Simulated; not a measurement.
Input file for the program:

Input:
```yaml
crystal:
  lattice:
    - [3.5099999276, 0.0, 0.0]
    - [-1.7549999638, 3.0397491046, 0.0]
    - [0.0, 0.0, 5.56335]
  atoms:
    - { symbol: Lu, position: [0.3333333333, 0.6666666667, 0.75] }
    - { symbol: Lu, position: [0.6666666667, 0.3333333333, 0.25] }
kpoints:
  mp_grid: { grid: [11, 11, 6] }
basis: { xc_grid: 2 }
hamiltonian:
  xc: pbe
  dispersion: d3bj
  pseudopotentials: { paw: { folder: ./paw }, kind: paw }
scf:
  occupations: { method: gaussian, width: 0.1 }
relax:
  f_tol: 0.02
  max_steps: 150
  cell: {}
output: { eigenvalues: true }
```

Output (shortened):

```
Pseudopotential: Lu, paw, valence charge 25
Functional definition: PBE
Crystal: 2 atoms, lattice volume = 59.358 Å³
Basis set: ecut = 420 eV, 1141 PW (Γ), exchange–correlation on 48×48×80 points (8 copies of the dense FFT grid, shifted against one another)
Bands: 31, of which v1, the nominal top of the filled ones, is band 25 counted from 1 (24 counted from 0)
Symmetry: 24 space group operations
Space group: P63/mmc (ITA 194), of the structure as read, at distance tolerance 3.9e-5 Å
k-points: 64 of 726
SCF iter   1: F=—  HF=-29466.958451 eV  |F-HF|=—  |Δ(HF+E_count)|=         —  Δρ=1.66e-2  dr2=2.36e-1  ethr=3.10e-3  ⟨swp⟩=5.2  Hψ=8456  notcnv=0
preconditioner: auto → Kerker (q_TF=auto, 2.651 Å⁻¹)
SCF iter   2: F=—  HF=-29466.920927 eV  |F-HF|=—  |Δ(HF+E_count)|=   3.75e-2  Δρ=1.16e-2  dr2=1.16e-1  ethr=4.71e-4  ⟨swp⟩=3.0  Hψ=4577  notcnv=0  defer=69
SCF iter   3: F=—  HF=-29466.920778 eV  |F-HF|=—  |Δ(HF+E_count)|=   1.49e-4  Δρ=7.08e-3  dr2=1.60e-2  ethr=2.32e-4  ⟨swp⟩=3.1  Hψ=4108  notcnv=0  defer=69
SCF iter   4: F=—  HF=-29466.906554 eV  |F-HF|=—  |Δ(HF+E_count)|=   1.42e-2  Δρ=2.15e-3  dr2=2.27e-3  ethr=3.19e-5  ⟨swp⟩=3.4  Hψ=5204  notcnv=0  defer=69
SCF iter   5: F=—  HF=-29466.906837 eV  |F-HF|=—  |Δ(HF+E_count)|=   2.82e-4  Δρ=6.28e-4  dr2=2.71e-4  ethr=4.54e-6  ⟨swp⟩=2.0  Hψ=3035  notcnv=0  defer=69
SCF iter   6: F=—  HF=-29466.906246 eV  |F-HF|=—  |Δ(HF+E_count)|=   5.91e-4  Δρ=1.70e-4  dr2=1.74e-5  ethr=5.43e-7  ⟨swp⟩=3.0  Hψ=4434  notcnv=0  defer=69
SCF iter   7: F=—  HF=-29466.906196 eV  |F-HF|=—  |Δ(HF+E_count)|=   5.01e-5  Δρ=1.02e-4  dr2=5.02e-6  ethr=3.48e-8  ⟨swp⟩=3.0  Hψ=4880  notcnv=0  defer=69
SCF iter   8: F=—  HF=-29466.906185 eV  |F-HF|=—  |Δ(HF+E_count)|=   1.04e-5  Δρ=2.12e-5  dr2=1.96e-7  ethr=1.00e-8  ⟨swp⟩=3.0  Hψ=4485  notcnv=0  defer=69
SCF iter   9: F=-29466.906185 eV  HF=-29466.906185 eV  |F-HF|=5.86e-9  |Δ(HF+E_count)|=   2.80e-7  Δρ=2.35e-6  dr2=2.41e-9  ethr=2.00e-10  ⟨swp⟩=14.5  Hψ=14302  notcnv=0
SCF 1 converged in 9 iterations: F = -29466.906185 eV  dr2 = 2.41e-9
relax step   1: F+E_penalty+E_count = -29466.90618497 eV  Δ(F+E_penalty+E_count) = +0.000e0 eV  max|allowed force component| = 3.816e-17 eV/Å  Δτ_max = 0.0000 Å  P = -2.869 GPa  Ω = 59.358 Å³  (9 SCF iters, dr2 threshold 1.00e-7 eV, accepted)
Crystal: 2 atoms, lattice volume = 55.257 Å³
Basis set: ecut = 420 eV, 1085 PW (Γ), exchange–correlation on 48×48×80 points (8 copies of the dense FFT grid, shifted against one another)
iter 1 solved again at ethr=2.83e-6 eV; its pass at ethr=3.10e-3 eV (dr2=1.41e-3 eV) is discarded
SCF iter   1: F=—  HF=-29466.945775 eV  |F-HF|=—  |Δ(HF+E_count)|=         —  Δρ=2.55e-3  dr2=1.59e-3  ethr=2.83e-6  ⟨swp⟩=4.4  Hψ=18310  notcnv=0
preconditioner: auto → Kerker (q_TF=auto, 2.683 Å⁻¹)
SCF iter   2: F=—  HF=-29466.945301 eV  |F-HF|=—  |Δ(HF+E_count)|=   4.74e-4  Δρ=6.45e-4  dr2=1.51e-4  ethr=2.83e-6  ⟨swp⟩=3.1  Hψ=4854  notcnv=0
SCF iter   3: F=—  HF=-29466.945001 eV  |F-HF|=—  |Δ(HF+E_count)|=   3.01e-4  Δρ=8.29e-4  dr2=1.68e-4  ethr=3.01e-7  ⟨swp⟩=4.1  Hψ=5926  notcnv=0
SCF iter   4: F=—  HF=-29466.944967 eV  |F-HF|=—  |Δ(HF+E_count)|=   3.33e-5  Δρ=1.57e-4  dr2=9.83e-6  ethr=3.01e-7  ⟨swp⟩=2.7  Hψ=3739  notcnv=0
SCF iter   5: F=—  HF=-29466.944974 eV  |F-HF|=—  |Δ(HF+E_count)|=   6.50e-6  Δρ=1.15e-4  dr2=2.61e-6  ethr=1.97e-8  ⟨swp⟩=3.0  Hψ=3785  notcnv=0
SCF iter   6: F=—  HF=-29466.944974 eV  |F-HF|=—  |Δ(HF+E_count)|=   1.98e-7  Δρ=2.33e-5  dr2=1.17e-7  ethr=4.00e-10  ⟨swp⟩=8.8  Hψ=16739  notcnv=0
SCF iter   7: F=-29466.944974 eV  HF=-29466.944974 eV  |F-HF|=1.89e-10  |Δ(HF+E_count)|=   1.30e-7  Δρ=3.68e-6  dr2=5.87e-9  ethr=2.35e-10  ⟨swp⟩=6.5  Hψ=9901  notcnv=0
SCF 2 converged in 7 iterations: F = -29466.944974 eV  dr2 = 5.87e-9
relax step   2: F+E_penalty+E_count = -29466.94497372 eV  Δ(F+E_penalty+E_count) = -3.879e-2 eV  max|allowed force component| = 3.238e-17 eV/Å  Δτ_max = 0.0000 Å  P = +0.305 GPa  Ω = 55.257 Å³  energy of the carried Pulay correction = +1.240e-3 eV  (7 SCF …
Crystal: 2 atoms, lattice volume = 55.615 Å³
iter 1 solved again at ethr=7.68e-8 eV; its pass at ethr=3.10e-3 eV (dr2=3.84e-5 eV) is discarded
SCF iter   1: F=—  HF=-29466.945237 eV  |F-HF|=—  |Δ(HF+E_count)|=         —  Δρ=2.43e-4  dr2=1.61e-5  ethr=7.68e-8  ⟨swp⟩=6.4  Hψ=16432  notcnv=0
preconditioner: auto → Kerker (q_TF=auto, 2.680 Å⁻¹)
SCF iter   2: F=—  HF=-29466.945234 eV  |F-HF|=—  |Δ(HF+E_count)|=   3.81e-6  Δρ=5.00e-5  dr2=9.85e-7  ethr=3.22e-8  ⟨swp⟩=3.1  Hψ=4746  notcnv=0
SCF iter   3: F=—  HF=-29466.945230 eV  |F-HF|=—  |Δ(HF+E_count)|=   3.02e-6  Δρ=7.52e-5  dr2=1.59e-6  ethr=4.00e-10  ⟨swp⟩=12.1  Hψ=15574  notcnv=0
SCF iter   4: F=-29466.945230 eV  HF=-29466.945230 eV  |F-HF|=4.58e-8  |Δ(HF+E_count)|=   3.76e-7  Δρ=1.47e-5  dr2=9.80e-8  ethr=4.00e-10  ⟨swp⟩=6.8  Hψ=13321  notcnv=0
SCF 3 converged in 4 iterations: F = -29466.945230 eV  dr2 = 9.80e-8
relax step   3: F+E_penalty+E_count = -29466.94523017 eV  Δ(F+E_penalty+E_count) = -2.564e-4 eV  max|allowed force component| = 3.701e-17 eV/Å  Δτ_max = 0.0000 Å  P = -0.020 GPa  Ω = 55.615 Å³  energy of the carried Pulay correction = +1.129e-3 eV  (4 SCF …
Crystal: 2 atoms, lattice volume = 55.615 Å³
Basis set: ecut = 420 eV, 1085 PW (Γ), exchange–correlation on 48×48×72 points (8 copies of the dense FFT grid, shifted against one another)
iter 1 solved again at ethr=2.07e-8 eV; its pass at ethr=3.10e-3 eV (dr2=1.04e-5 eV) is discarded
SCF iter   1: F=—  HF=-29466.944292 eV  |F-HF|=—  |Δ(HF+E_count)|=         —  Δρ=6.90e-5  dr2=4.95e-7  ethr=2.07e-8  ⟨swp⟩=6.8  Hψ=19967  notcnv=0
preconditioner: auto → Kerker (q_TF=auto, 2.680 Å⁻¹)
SCF iter   2: F=—  HF=-29466.944290 eV  |F-HF|=—  |Δ(HF+E_count)|=   2.04e-6  Δρ=5.94e-5  dr2=1.13e-6  ethr=9.90e-10  ⟨swp⟩=3.9  Hψ=5929  notcnv=0
SCF iter   3: F=—  HF=-29466.944290 eV  |F-HF|=—  |Δ(HF+E_count)|=   2.71e-7  Δρ=3.08e-5  dr2=2.19e-7  ethr=9.90e-10  ⟨swp⟩=3.0  Hψ=4312  notcnv=0
SCF iter   4: F=—  HF=-29466.944290 eV  |F-HF|=—  |Δ(HF+E_count)|=   4.13e-8  Δρ=6.14e-6  dr2=1.36e-8  ethr=4.38e-10  ⟨swp⟩=2.0  Hψ=3406  notcnv=0
SCF iter   5: F=—  HF=-29466.944290 eV  |F-HF|=—  |Δ(HF+E_count)|=   5.49e-9  Δρ=1.68e-6  dr2=1.18e-9  ethr=2.72e-11  ⟨swp⟩=3.3  Hψ=4386  notcnv=0
SCF iter   6: F=—  HF=-29466.944290 eV  |F-HF|=—  |Δ(HF+E_count)|=  3.71e-10  Δρ=5.53e-7  dr2=1.66e-10  ethr=2.37e-12  ⟨swp⟩=3.3  Hψ=4579  notcnv=0
SCF iter   7: F=—  HF=-29466.944290 eV  |F-HF|=—  |Δ(HF+E_count)|=  7.28e-12  Δρ=1.50e-7  dr2=1.47e-11  ethr=1.00e-12  ⟨swp⟩=8.6  Hψ=15458  notcnv=0
SCF iter   8: F=-29466.944290 eV  HF=-29466.944290 eV  |F-HF|=7.28e-12  |Δ(HF+E_count)|=  1.46e-11  Δρ=4.60e-8  dr2=4.87e-13  ethr=1.00e-12  ⟨swp⟩=7.7  Hψ=12557  notcnv=0
SCF 4 converged in 8 iterations: F = -29466.944290 eV  dr2 = 4.87e-13
relax step   4: F+E_penalty+E_count = -29466.94429020 eV  Δ(F+E_penalty+E_count) = +9.400e-4 eV  max|allowed force component| = 5.089e-17 eV/Å  Δτ_max = 0.0000 Å  P = -0.036 GPa  Ω = 55.615 Å³  stress off target by 4.96e-2 GPa  SCF on the basis re-selected at …
basis re-selected at this cell: Δ(F+E_penalty+E_count) = +9.400e-4 eV, ΔP = -0.016 GPa vs the last step
the relaxation is at rest under the 24 symmetry operations that the run kept from its start: a minimum is not shown …
SCF converged after 8 iterations
Free energy (F): -29466.944290 eV
Harris-Foulkes:  -29466.944290 eV  (|F-HF|=7.28e-12)
Internal energy: -29466.930915 eV  (E = F + TS)
E sigma→0 (E₀):  -29466.937602 eV
Entropy (-TS):   -0.013375 eV (-6.688 meV/atom)
Fermi energy:    14.421710 eV
--- Per-component energies (eV) ---
  E_band       = 31.721045
  E_kinetic    = 836.252801
  E_local      = -13444.451688  (includes V_loc(G=0)·N_el)
  E_nonlocal   = 1358.803531
  E_hartree    = 5613.266260
  E_xc         = -415.724255
  E_vxc        = -505.633927  (∫ρ·V_xc dr)
  E_paw        = -14837.367111  (= ΣΔE_a)
  E_vpaw       = 560.217897  (= ΣTr[D̂ρ^β])
  E_aug_tail   = -0.000030  (compensation charges beyond the density's cutoff)
  E_ewald      = -8576.968825
  E_disp       = -0.741597  (pairwise vdW)
  E_smearing   = -0.013375  (= −TS)
  E_closure    =  0.000000  (closes the sum)
  Σ components = -29466.944290   (vs F -29466.944290, Δ=0.00e0)
  [band-id]    e_kinetic+e_local+e_nonlocal+2·e_hartree+e_vxc+e_vpaw+e_augmentation_tail = 31.721104   (vs E_band 31.721045, Δ=5.84e-5)
--- Forces (eV/Å), atoms counted from 1 ---
  atom   1  Lu     0.00000000     0.00000000     0.00000000
  atom   2  Lu     0.00000000     0.00000000     0.00000000
  max |Σ_I F_I| component: 0.00e0 eV/Å
--- Stress (GPa, compression-positive) ---
       -0.028565       0.000000       0.000000
        0.000000      -0.028565       0.000000
        0.000000       0.000000      -0.049647
  P = ⅓ Tr σ = -0.0356 GPa (-0.356 kbar)
--- Band table (eV; the first three rows and the last of 64) ---
  k-point 0: bands = ["-41.6452", "-41.6005", "-12.6503", "-12.1500", "-12.1500", "-12.0509", "-12.0509", "-12.0103", "8.2786", "9.5571", "9.5663", "9.5761", "9.6024", "9.6024", "9.6096", "9.6096", "9.6218", "9.6218", "9.6313", "9.6589", "9.6589", "9.6794", …
  k-point 1: bands = ["-41.6422", "-41.6035", "-12.6098", "-12.1435", "-12.1435", "-12.0576", "-12.0576", "-12.0559", "8.4959", "9.5504", "9.5709", "9.5778", "9.5897", "9.5897", "9.6113", "9.6113", "9.6277", "9.6277", "9.6296", "9.6658", "9.6658", "9.6797", …
  k-point 2: bands = ["-41.6340", "-41.6117", "-12.4977", "-12.1782", "-12.1254", "-12.1254", "-12.0758", "-12.0758", "9.1127", "9.5476", "9.5597", "9.5822", "9.5822", "9.5948", "9.5950", "9.5950", "9.6231", "9.6495", "9.6495", "9.6714", "9.6714", "9.6806", …
  k-point 63: bands = ["-41.6010", "-41.6010", "-12.5265", "-12.5265", "-12.3511", "-12.3511", "-12.1207", "-12.1207", "9.5936", "9.5936", "9.5988", "9.5988", "9.6064", "9.6064", "9.6116", "9.6116", "9.6272", "9.6272", "9.6327", "9.6327", "9.6578", "9.6578", …
--- Relaxed structure (3 steps of the walk, 3 accepted, 1 SCFs on fresh bases) ---
  F+E_penalty+E_count = -29466.94429020 eV   max|allowed force component| = 5.089e-17 eV/Å   (the final SCF, on the basis selected at the relaxed cell)
  cell:  # Å, volume = 55.6149 Å³
    - [3.453662652461035, 0.0, 0.0]
    - [-1.7268313262305175, 2.9909595931328035, 0.0]
    - [0.0, 0.0, 5.383945560130904]
  atoms:
    - { symbol: Lu, position: [0.3333333333333333, 0.6666666666666666, 0.75] }
    - { symbol: Lu, position: [0.6666666666666666, 0.3333333333333333, 0.25] }
```

Cost: about 26 core-seconds (a rough figure) on shared cores.

Space group P6_3/mmc (hcp (Mg type)). Symmetry was held in the PBE+D3(BJ) relaxation. The pairwise dispersion correction was not fitted to metals. Scalar-relativistic: spin–orbit coupling is off unless named, which matters more the heavier the elements.

Potentials: the earlier of the program's two PAW sets.

The program is a plane-wave DFT code.
